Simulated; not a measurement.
TiOF:
```xyz
6
Lattice="3.2691 -3.6566 0.0000 3.2691 3.6566 0.0000 0.0000 0.0000 2.9106" Properties=species:S:1:pos:R:3 pbc="T T T"
Ti     0.0000     0.0000     0.0000
Ti     3.2691     0.0000     1.4553
F      3.2691     1.5512     0.0000
O      5.1960     0.0000     1.4553
F      3.2691    -1.5512     0.0000
O      1.3423     0.0000     1.4553
```
The run is spin-polarised; directions of the spins, atom by atom: ↑ ↑ 0 0 0 0.

Relaxed with PBE. Special points in fractions of this cell's reciprocal vectors: Γ (0.000, 0.000, 0.000); Y (-0.500, 0.500, 0.000); C0 (-0.450, 0.550, 0.000); Σ0 (0.450, 0.450, 0.000); Z (0.000, 0.000, 0.500); A0 (0.450, 0.450, 0.500); E0 (-0.450, 0.550, 0.500); T (-0.500, 0.500, 0.500); S (0.000, 0.500, 0.000); R (0.000, 0.500, 0.500).

Task: List the band energies nearest the Fermi level at these points for PBE (plane waves, PAW).

Result: In eV from the Fermi level; about four levels below and three above (degenerate sets whole), none deeper than 8.9 eV; points with the same levels are listed once.

```tsv
k	below	above
Γ ↑	-3.71 -1.30 -0.53 -0.11	0.25 0.58 0.96
Y ↑	-4.15 -3.75 -1.32 -0.56	0.29 0.38 0.59
C0 ↑	-4.28 -3.78 -1.31 -0.50	0.29 0.41 0.65
Z ↑	-5.37 -4.91 -4.79 -0.06	0.48 0.64 0.80
A0 ↑	-4.94 -4.72 -4.17 -0.21	0.18 0.29 0.86
T ↑	-4.94 -4.66 -4.24 -0.21	0.33 0.43 0.63
S ↑	-4.56 -4.12 -1.05 -0.05	0.39 0.72 0.96
R ↑	-5.06 -3.92 -0.57 -0.38	0.20 1.04 1.35
Γ ↓	-4.17 -4.03 -3.73 -0.98	0.10 0.71 0.93
Y ↓	-5.00 -4.14 -3.77 -0.98	0.05 0.94 1.09
C0 ↓	-4.95 -4.26 -3.80 -0.97	0.11 0.99 1.09
Z ↓	-5.46 -5.31 -4.82 -4.77	0.76 0.91 1.28
A0 ↓	-5.26 -4.93 -4.66 -4.17	0.59 0.78 0.84
T ↓	-5.29 -4.93 -4.61 -4.22	0.62 0.78 1.10
S ↓	-4.59 -4.56 -4.11 -0.75	0.64 1.24 1.31
R ↓	-5.12 -5.11 -5.02 -3.98	0.14 0.18 0.91
```

Space group Cmmm. The start of the workflow was typed in or built on a structure type; neither database checked (COD, Materials Project) lists it. Its standing as an ambient phase is unchecked. The cell was relaxed with PBE under the symmetry of its start; its stability against distortions is not shown here. Spin order of the final state: ferromagnetic, the only order run, not a proven ground state. No Hubbard U is applied. The compound may be a true metal, but semilocal functionals without U, or a wrong spin order, can also close a gap.

Potentials: the earlier of the program's two PAW sets.
